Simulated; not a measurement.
Ta:
```xyz
1
Lattice="2.7142 0.0000 0.0000 -1.3571 2.3506 0.0000 0.0000 0.0000 26.0000" Properties=species:S:1:pos:R:3 pbc="T T F"
Ta     0.0000     0.0000    13.0000
```
The layer is periodic in x and y and isolated along z.

In-plane strain on the r²SCAN+D4-relaxed layer, atoms relaxed; r²SCAN+D4 in a plane-wave PAW code. Strained cells keep their symmetry and size, so buckling under compression is not allowed; words on stability below refer to the unstrained layer.

| strain x / y (%) | ΔE (meV/atom) | tension xx (N/m) | tension yy (N/m) | work function (eV) |
|---|---|---|---|---|
| -4 / -4 | 132.7 | -8.67 | -8.67 | 5.36 |
| -2 / -2 | 32.4 | -4.25 | -4.25 | 5.30 |
| -1 / 0 | … | … | … | … |
| 0 / 0 | 0.0 | 0.01 | 0.01 | 5.24 |
| 1 / 0 | 2.4 | 1.17 | 0.75 | 5.23 |
| 2 / 2 | … | … | … | … |
| 4 / 4 | 106.5 | 5.89 | 5.89 | 5.12 |

**Question.** Complete the blanks.

**Answer.** 
- 2 / 2, ΔE (meV/atom): 29.2
- 2 / 2, tension xx (N/m): 3.42
- 2 / 2, tension yy (N/m): 3.42
- 2 / 2, work function (eV): 5.19
- -1 / 0, ΔE (meV/atom): 2.4
- -1 / 0, tension xx (N/m): -1.20
- -1 / 0, tension yy (N/m): -0.77
- -1 / 0, work function (eV): 5.26

Space group P6/mmm (flat triangular-type). The layer was typed in or built on a layer type; whether it exists free-standing was not checked. It is flat by the symmetry kept. Symmetry was held in the r²SCAN+D4 relaxation; whether a distortion lowers the energy is not shown. The workflow began spin-polarised and lost its moments. The cell computed holds one atom, so no antiferromagnetic order was within reach. The pairwise dispersion correction was not fitted to metals. Scalar-relativistic: spin–orbit coupling is off unless named, which matters more the heavier the elements.

Potentials: the later of the program's two PAW sets.
